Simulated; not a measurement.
# Ta3Si3N: a bulk modulus from differences

The cell was found from a structure generator's guess, not taken from experiment.

All numbers below come from DFT PBE, scalar-relativistic, plane waves, PAW. The final run on the 7-atom cell used 420 eV, a Γ-centred 6×6×6 mesh, 0.10 eV smearing and no spin polarisation.

```
CELL_PARAMETERS angstrom
3.89357 2.24795 1.89381
-3.89357 2.24795 1.89381
0.00000 -4.49591 1.89381
ATOMIC_POSITIONS crystal
Ta 0.16781 0.55087 0.55087
Ta 0.55087 0.55087 0.16781
Ta 0.55087 0.16781 0.55087
Si 0.04815 0.70705 0.04815
Si 0.04815 0.04815 0.70705
Si 0.70705 0.04815 0.04815
N 0.18081 0.18081 0.18081
```

The cell was set to several volumes, with shape and atoms relaxed at each where symmetry leaves them free. Pressure is positive in compression, and energies count from the lowest row.

```tsv
row	V (Å³/atom)	P (GPa)	ΔE (meV/atom)	gap on mesh (eV)
1	12.503	32.35	151.2	0.00
2	12.929	?	?	?
3	13.355	13.26	32.7	0.00
4	13.782	5.94	7.6	0.00
5	14.208	0.00	0.0	0.00
6	14.634	-3.57	5.5	0.00
7	15.060	-4.68	15.7	0.07
8	15.629	-7.90	38.0	0.10
```

Task: Find B = −V·ΔP/ΔV from rows 4 and 6 and from rows 1 and 3, and from the two its slope B′ and its value B0 at zero pressure.

Result: Rows 4 and 6 give −(13.782 + 14.634)/2 × (-3.57 − (5.94))/(14.634 − 13.782) = 158.6 GPa at a mean pressure of 1.19 GPa. Rows 1 and 3 give −(12.503 + 13.355)/2 × (13.26 − (32.35))/(13.355 − 12.503) = 289.7 GPa at a mean pressure of 22.80 GPa. So B′ = (289.7 − 158.6)/(22.80 − (1.19)) = 6.07 and B0 = 158.6 − 6.07 × (1.19) = 151.4 GPa. A third-order Birch–Murnaghan fit to all the energies gives B0 = 135.6 GPa and B′ = 10.7, with a misfit of 0.9 meV/atom rms that points to a change of structure or state along the series.

Task: Estimate the pressure and energy of row 2.

Result: From row 5, V0 = 14.208 × (1 + (0.00)/151.4) = 14.208 Å³/atom. Murnaghan's form P = (B0/B′)·[(V0/V)^B′ − 1] gives (151.4/6.07) × [(14.208/12.929)^6.07 − 1] = 19.28 GPa; the computed pressure is 22.00 GPa, so the estimate is off by -2.72 GPa. The work of compression from row 3, with the mean of the two pressures, gives ΔE = 32.7 + (19.28 + 13.26)/2 × (13.355 − 12.929)/160.2 × 1000 = 76.0 meV/atom (1 eV/Å³ = 160.2 GPa); the computed value is 79.3 meV/atom. It has no gap on its mesh.

These runs have no spin–orbit coupling, which can matter for Ta. The zero gap may come from the functional, which often closes small gaps, or the cell may be a true semimetal. All volumes keep the k mesh of the relaxed cell. A later test with randomly moved atoms came back to the same energy, though modes that don't fit the test's cell weren't probed.

Time and hardware: 9 of the runs behind this (inputs of 7 atoms; 1 unconverged or failed) lasted 50 s to 1.9 min of wall time each (median 66 s), on one thread of Intel Xeon Platinum 8259CL (Skylake/Cascade Lake). Among them: PBE cell relaxation, 50 s; PBE fixed-volume relaxation (7 runs), 55 s to 1.9 min each. Launch command: `dft run input.yaml --threads 1 --pin off --max-ram 2560MiB --backend cpu --events-out ev --progress --plain --runs-dir out`. This isn't a like-for-like benchmark. The hosts were shared with other jobs. The program was a development build.
